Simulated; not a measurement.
CoPdO₂ (delafossite type, space group R-3m)

```
CELL_PARAMETERS angstrom
      1.40743     0.81258     5.87743
     -1.40743     0.81258     5.87743
      0.00000    -1.62516     5.87743
ATOMIC_POSITIONS crystal
  Pd 0.00000 0.00000 0.00000
  Co 0.50000 0.50000 0.50000
  O  0.11259 0.11259 0.11259
  O  0.88741 0.88741 0.88741
```

Scan: atom 3 (O, nearest neighbour Co at 1.884 Å; its periodic images, 2.8 Å or more away, move with it) is displaced along Cartesian z, direction (0.000, 0.000, 1.000) in Cartesian axes, by s. The other atoms stay.

These are PBEsol (plane waves to 420 eV, PAW, scalar-relativistic) values and carry that method's errors. k mesh 13×13×13 (Γ-centred), Fermi-Dirac smearing 0.05 eV. E stands for the smeared free energy. With partly filled bands, energies and forces of such displacements shift with the k mesh and the smearing. CoPdO2 is run without spin polarisation and with no Hubbard U. CoPdO2 was placed on the delafossite prototype; in this space group it isn't among the measured cells at hand, so whether it has been observed is unchecked. CoPdO2 was relaxed with its symmetry unable to fall. The zero of ΔE is the undisplaced structure. The last digit holds for this mesh only.

| s (Å) | ΔE (meV/cell) |
|---|---|
| -0.380 | withheld |
| -0.304 | 1402.5 |
| -0.228 | 735.3 |
| -0.152 | 309.2 |
| -0.076 | 74.0 |
| 0.000 | 0.0 |
| 0.076 | 71.0 |
| 0.152 | 277.5 |
| 0.228 | 611.0 |
| 0.304 | 1058.7 |
| 0.380 | 1599.3 |

Question: Fit a polynomial form (powers 2, 3, 4) to the given rows and predict ΔE at s = -0.380.

Answer: Least squares on the 10 given rows: ΔE = (12830)·s² + (-6126)·s³ + (4226)·s⁴, in meV/cell with s in Å; root-mean-square residual 7.66 meV/cell. At -0.380 the fit gives 2276.9 meV/cell; the calculation gives 2389.6 meV/cell, so the extrapolation is off by -112.7 (-4.7 %). The quadratic term alone would give 1852.7 meV/cell.

(A displaced cell: forces are minus the slopes of the energy, force constants its curvatures, and phonons follow from these.)
